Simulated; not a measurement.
Ga2O3 (C2/m), relaxed with PBE (plane waves, PAW): a = 12.455 Å, b = 3.083 Å, c = 5.877 Å, α = γ = 90.00°, β = 103.70°.

| Item | Value |
|---|---|
| gap (eV) | 2.01 |
| ΔH_f (eV/atom) | -1.81 |

Task: The same phase is relaxed and computed with r²SCAN in the same code. What are the cell and these values now?

Result: a = 12.254 Å, b = 3.039 Å, c = 5.809 Å, α = 90.00°, β = 103.80°, γ = 90.00°.

- gap (eV) = 3.02
- ΔH_f (eV/atom) = -2.06

All cells were relaxed under the symmetry of their starts (and spin orders); stability against distortions was not tested throughout. Scalar-relativistic: spin–orbit coupling is off unless named, which matters more the heavier the elements.

Potentials: the later of the program's two PAW sets.

The program is a plane-wave DFT code.

Formation energies count from the lowest solids of the elements computed at the same level, not from gases.
